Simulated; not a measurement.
Polymorphs of AlNi, each relaxed with plane-wave PAW PBEsol:

A: Cmcm
a = 2.650 Å, b = 9.280 Å, c = 3.966 Å, α = 90.00°, β = 90.00°, γ = 90.00°

```
atom  site  symmetry       x       y       z
----  ----  --------  ------  ------  ------
Al      4c       m2m  0.0000  0.3455  0.2500
Ni      4c       m2m  0.0000  0.0789  0.2500
```

B: CsCl type (Pm-3m)
a = b = c = 2.8622 Å, α = β = γ = 90.00°

```
atom  site  symmetry       x       y       z
----  ----  --------  ------  ------  ------
Ni      1a      m-3m  0.0000  0.0000  0.0000
Al      1b      m-3m  0.5000  0.5000  0.5000
```

C: rock salt (Fm-3m)
a = b = c = 4.799 Å, α = β = γ = 90.00°

```json
[
 {"atom": "Ni", "site": "4a", "symmetry": "m-3m", "x": "0.0000", "y": "0.0000", "z": "0.0000"},
 {"atom": "Al", "site": "4b", "symmetry": "m-3m", "x": "0.5000", "y": "0.5000", "z": "0.5000"}
]
```

**Question.** Put the candidates in order of energy per atom at 0 K, lowest first, for PBEsol.

**Answer.** B (+0 meV/atom), A (+170 meV/atom), C (+672 meV/atom)

Typed or built starts, not in the databases checked: A; C. Not the usual ambient phase: A; C. Began spin-polarised and lost the moments: A; B; C. Unstable at this level: C. All cells were relaxed under the symmetry of their starts (and spin orders); stability against distortions was not tested throughout.

Energies hold the estimated change up to a 700 eV cutoff; steps of a few meV lie near the error of the meshes.

Potentials: the earlier of the program's two PAW sets. The files were generated under PBE; for other functionals the program regenerates the frozen cores, and for LDA and PBEsol the local potential too.
